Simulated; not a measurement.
Input:

Input:
```yaml
crystal:
  lattice:
    - [3.2958228755, 0.0, 0.0]
    - [-1.6479114377, 2.8542663365, 0.0]
    - [0.0, 0.0, 4.0141264052]
  atoms:
    - { symbol: Li, position: [0.3333333333, 0.6666666667, 0.75] }
    - { symbol: F, position: [0.6666666667, 0.3333333333, 0.75] }
    - { symbol: F, position: [0.3333333333, 0.6666666667, 0.25] }
    - { symbol: Li, position: [0.6666666667, 0.3333333333, 0.25] }
kpoints:
  mp_grid: { grid: [10, 10, 7] }
basis: { xc_grid: 2 }
hamiltonian:
  xc: pbesol
  pseudopotentials: { paw: { folder: ./paw }, kind: paw }
scf:
  occupations: { method: gaussian, width: 0.01 }
relax:
  f_tol: 0.002
  max_steps: 60
  cell: { stress_tol: 0.03 }
output: { eigenvalues: true }
```

Output (shortened):

```
Pseudopotential: Li, paw, valence charge 3
Pseudopotential: F, paw, valence charge 7
Functional definition: PBEsol
Crystal: 4 atoms, lattice volume = 37.762 Å³
Basis set: ecut = 420 eV, 745 PW (Γ), exchange–correlation on 48×48×54 points (8 copies of the dense FFT grid, shifted against one another)
Bands: 14, of which v1, the nominal top of the filled ones, is band 10 counted from 1 (9 counted from 0)
Symmetry: 24 space group operations
Space group: P63/mmc (ITA 194), of the structure as read, at distance tolerance 3.4e-5 Å
k-points: 56 of 700
SCF iter   1: F=—  HF=-2012.931705 eV  |F-HF|=—  |Δ(HF+E_count)|=         —  Δρ=5.76e-2  dr2=8.25e-1  ethr=3.10e-3  ⟨swp⟩=5.4  Hψ=3647  notcnv=0
preconditioner: auto → none
SCF iter   2: F=—  HF=-2013.005887 eV  |F-HF|=—  |Δ(HF+E_count)|=   7.42e-2  Δρ=2.82e-2  dr2=2.00e-1  ethr=3.10e-3  ⟨swp⟩=2.0  Hψ=1456  notcnv=0
SCF iter   3: F=—  HF=-2013.082680 eV  |F-HF|=—  |Δ(HF+E_count)|=   7.68e-2  Δρ=2.14e-2  dr2=9.22e-2  ethr=1.00e-3  ⟨swp⟩=2.0  Hψ=1456  notcnv=0
SCF iter   4: F=—  HF=-2013.056826 eV  |F-HF|=—  |Δ(HF+E_count)|=   2.59e-2  Δρ=1.04e-3  dr2=3.52e-4  ethr=4.61e-4  ⟨swp⟩=2.0  Hψ=1340  notcnv=0
SCF iter   5: F=—  HF=-2013.057132 eV  |F-HF|=—  |Δ(HF+E_count)|=   3.07e-4  Δρ=3.87e-4  dr2=2.97e-5  ethr=1.76e-6  ⟨swp⟩=2.0  Hψ=1568  notcnv=0
SCF iter   6: F=—  HF=-2013.057216 eV  |F-HF|=—  |Δ(HF+E_count)|=   8.38e-5  Δρ=5.15e-5  dr2=5.51e-7  ethr=1.48e-7  ⟨swp⟩=2.3  Hψ=1123  notcnv=0
SCF iter   7: F=-2013.057216 eV  HF=-2013.057216 eV  |F-HF|=6.93e-10  |Δ(HF+E_count)|=   6.86e-8  Δρ=5.45e-6  dr2=5.54e-9  ethr=5.00e-10  ⟨swp⟩=5.0  Hψ=3554  notcnv=0
SCF 1 converged in 7 iterations: F = -2013.057216 eV  dr2 = 5.54e-9
relax step   1: F+E_penalty+E_count = -2013.05721608 eV  Δ(F+E_penalty+E_count) = +0.000e0 eV  max|allowed force component| = 7.401e-17 eV/Å  Δτ_max = 0.0000 Å  P = +0.002 GPa  Ω = 37.762 Å³  (7 SCF iters, dr2 threshold 1.00e-7 eV, accepted)
Crystal: 4 atoms, lattice volume = 37.762 Å³
iter 1 solved again at ethr=3.81e-8 eV; its pass at ethr=3.10e-3 eV (dr2=7.62e-6 eV) is discarded
SCF iter   1: F=—  HF=-2013.057122 eV  |F-HF|=—  |Δ(HF+E_count)|=         —  Δρ=6.70e-6  dr2=8.72e-9  ethr=3.81e-8  ⟨swp⟩=2.4  Hψ=5740  notcnv=0
preconditioner: auto → none
SCF iter   2: F=—  HF=-2013.057216 eV  |F-HF|=—  |Δ(HF+E_count)|=   9.43e-5  Δρ=3.84e-6  dr2=3.47e-9  ethr=4.36e-11  ⟨swp⟩=2.1  Hψ=1368  notcnv=0
SCF iter   3: F=—  HF=-2013.057216 eV  |F-HF|=—  |Δ(HF+E_count)|=  2.05e-10  Δρ=1.57e-6  dr2=4.22e-10  ethr=1.74e-11  ⟨swp⟩=2.0  Hψ=1070  notcnv=0
SCF iter   4: F=—  HF=-2013.057216 eV  |F-HF|=—  |Δ(HF+E_count)|=  5.67e-10  Δρ=1.20e-6  dr2=1.75e-10  ethr=2.11e-12  ⟨swp⟩=2.0  Hψ=1344  notcnv=0
SCF iter   5: F=—  HF=-2013.057216 eV  |F-HF|=—  |Δ(HF+E_count)|=  2.85e-10  Δρ=4.51e-7  dr2=2.59e-11  ethr=1.00e-12  ⟨swp⟩=3.0  Hψ=1341  notcnv=0
SCF iter   6: F=-2013.057216 eV  HF=-2013.057216 eV  |F-HF|=2.05e-12  |Δ(HF+E_count)|=  4.48e-11  Δρ=1.15e-7  dr2=1.52e-12  ethr=1.00e-12  ⟨swp⟩=4.0  Hψ=2688  notcnv=0
SCF 2 converged in 6 iterations: F = -2013.057216 eV  dr2 = 1.52e-12
relax step   2: F+E_penalty+E_count = -2013.05721609 eV  Δ(F+E_penalty+E_count) = -2.237e-9 eV  max|allowed force component| = 4.395e-17 eV/Å  Δτ_max = 0.0000 Å  P = +0.002 GPa  Ω = 37.762 Å³  stress off target by 6.19e-3 GPa  SCF on the basis re-selected at …
basis re-selected at this cell: Δ(F+E_penalty+E_count) = -2.237e-9 eV, ΔP =  0.000 GPa vs the last step
the relaxation is at rest under the 24 symmetry operations that the run kept from its start: a minimum is not shown …
SCF converged after 6 iterations
Free energy (F): -2013.057216 eV
Harris-Foulkes:  -2013.057216 eV  (|F-HF|=2.05e-12)
Internal energy: -2013.057216 eV  (E = F + TS)
E sigma→0 (E₀):  -2013.057216 eV
Fermi energy:    3.567197 eV
--- Per-component energies (eV) ---
  E_band       = -257.727864
  E_kinetic    = 431.099151
  E_local      = -1471.785802  (includes V_loc(G=0)·N_el)
  E_nonlocal   = 136.443787
  E_hartree    = 523.346401
  E_xc         = -171.374032
  E_vxc        = -221.335932  (∫ρ·V_xc dr)
  E_paw        = -441.890323  (= ΣΔE_a)
  E_vpaw       = -178.843801  (= ΣTr[D̂ρ^β])
  E_aug_tail   = 0.001888  (compensation charges beyond the density's cutoff)
  E_ewald      = -1018.983171
  E_core_change = 0.084885  (= ΣΔE_core)
  E_smearing   =  0.000000  (= −TS)
  E_closure    = 0.000000  (closes the sum)
  Σ components = -2013.057216   (vs F -2013.057216, Δ=0.00e0)
  [band-id]    e_kinetic+e_local+e_nonlocal+2·e_hartree+e_vxc+e_vpaw+e_augmentation_tail = -257.727907   (vs E_band -257.727864, Δ=-4.27e-5)
--- Forces (eV/Å), atoms counted from 1 ---
  atom   1  Li     0.00000000     0.00000000     0.00000000
  atom   2  F      0.00000000     0.00000000     0.00000000
  atom   3  F      0.00000000     0.00000000     0.00000000
  atom   4  Li     0.00000000     0.00000000     0.00000000
  max |Σ_I F_I| component: 4.63e-17 eV/Å
--- Stress (GPa, compression-positive) ---
        0.005711       0.000000       0.000000
        0.000000       0.005711       0.000000
        0.000000       0.000000      -0.006189
  P = ⅓ Tr σ = 0.0017 GPa (0.017 kbar)
--- Band table (eV; the first three rows and the last of 56) ---
  k-point 0: bands = ["-40.3943", "-40.3103", "-19.9817", "-19.3260", "-3.1075", "-1.4869", "-1.4869", "-0.6930", "-0.6930", "-0.2265", "7.3609", "14.2990", "15.9614", "16.2434"]
  k-point 1: bands = ["-40.3899", "-40.3143", "-19.9572", "-19.3676", "-2.9492", "-1.4463", "-1.4463", "-0.7307", "-0.7307", "-0.3547", "7.5898", "13.4121", "16.2087", "16.2087"]
  k-point 2: bands = ["-40.3777", "-40.3254", "-19.8843", "-19.4782", "-2.5147", "-1.3332", "-1.3332", "-0.8371", "-0.8371", "-0.7205", "8.2470", "11.9710", "16.1820", "16.1820"]
  k-point 55: bands = ["-40.3374", "-40.3350", "-19.6884", "-19.6706", "-2.2945", "-2.2248", "-2.0694", "-1.7643", "-0.4268", "-0.3558", "11.2766", "11.9039", "13.3498", "13.5328"]
--- Relaxed structure (1 steps of the walk, 1 accepted, 1 SCFs on fresh bases) ---
  F+E_penalty+E_count = -2013.05721609 eV   max|allowed force component| = 4.395e-17 eV/Å   (the final SCF, on the basis selected at the relaxed cell)
  cell:  # Å, volume = 37.7615 Å³
    - [3.2958228754671617, -2.8867617170500475e-11, 0.0]
    - [-1.647911437708581, 2.854266336542872, 0.0]
    - [0.0, 0.0, 4.0141264052]
  atoms:
    - { symbol: Li, position: [0.33333333333333337, 0.6666666666666667, 0.7500000000000002] }
    - { symbol: F, position: [0.6666666666666666, 0.33333333333333337, 0.7500000000000002] }
    - { symbol: F, position: [0.33333333333333337, 0.6666666666666667, 0.25000000000000006] }
    - { symbol: Li, position: [0.6666666666666666, 0.33333333333333337, 0.25000000000000006] }
```

Cost: very roughly 3 core-seconds on shared cores.

Space group P6_3/mmc. The start of the workflow was typed in or built on a structure type; neither database checked (COD, Materials Project) lists it. It is not the phase usual at ambient conditions (space group No. 225). The cell was relaxed with PBEsol under the symmetry of its start; its stability against distortions is not shown here.

Potentials: the earlier of the program's two PAW sets. The files were generated under PBE; for other functionals the program regenerates the frozen cores, and for LDA and PBEsol the local potential too.

The program is a plane-wave DFT code.
